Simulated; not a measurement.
A starting guess for K₂S:

```
CELL_PARAMETERS angstrom
      0.00000     3.69550     3.69550
      3.69550     0.00000     3.69550
      3.69550     3.69550     0.00000
ATOMIC_POSITIONS crystal
  K  0.25000 0.25000 0.25000
  K  0.75000 0.75000 0.75000
  S  0.00000 0.00000 0.00000
```

Q: What pressure does PBE in a plane-wave PAW code find here?

A: 0.6 GPa.

Q: Cell and atoms are relaxed under the start's symmetry. What changes?

A: The volume grows by 2.9 % and the energy changes by -2 meV/atom; space group Fm-3m. Structure at the end of this first relaxation, on a coarse k-mesh:
```
CELL_PARAMETERS angstrom
      0.00000     3.73063     3.73063
      3.73063     0.00000     3.73063
      3.73063     3.73063     0.00000
ATOMIC_POSITIONS crystal
  K  0.25000 0.25000 0.25000
  K  0.75000 0.75000 0.75000
  S  0.00000 0.00000 0.00000
```

The PBE relaxation kept the symmetry of its start.

Potentials: the later of the program's two PAW sets.
